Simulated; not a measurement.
Si:
```
CELL_PARAMETERS angstrom
      5.71879     0.00000     0.00000
      0.00000     7.08869     0.00000
      0.00000     0.00000    28.00000
ATOMIC_POSITIONS crystal
  Si 0.50000 0.35136 0.51594
  Si 0.50000 0.64864 0.48406
  Si 0.80182 0.16013 0.49733
  Si 0.80182 0.83987 0.50267
  Si 0.19818 0.16013 0.49733
  Si 0.19818 0.83987 0.50267
```
The layer is periodic in x and y and isolated along z.

Relaxed with r²SCAN+D4. Special points in fractions of this cell's reciprocal vectors: Γ (0.000, 0.000, 0.000); X (0.500, 0.000, 0.000); S (0.500, 0.500, 0.000); Y (0.000, 0.500, 0.000).

**Question.** List the band energies nearest the Fermi level at these points for r²SCAN+D4 in a plane-wave PAW code.

**Answer.** In eV from the Fermi level; about four levels below and three above (degenerate sets whole), none deeper than 8.9 eV; points with the same levels are listed once.

```csv
k,below,above
Γ,-3.09 -2.76 -1.35 -0.95,0.34 1.96 2.23
X,-2.32 -2.09 -1.37 -0.47,0.18 0.68 1.37
S,-2.08 -1.95 -1.74 -0.12,1.32 1.88 2.26
Y,-3.58 -2.81 -2.59 -2.08,0.45 0.90 1.15
```

Space group P2/m. The layer was typed in or built on a layer type; whether it exists free-standing was not checked. Symmetry was held in the r²SCAN+D4 relaxation; its stability against distortions is not shown here.

Potentials: the later of the program's two PAW sets.
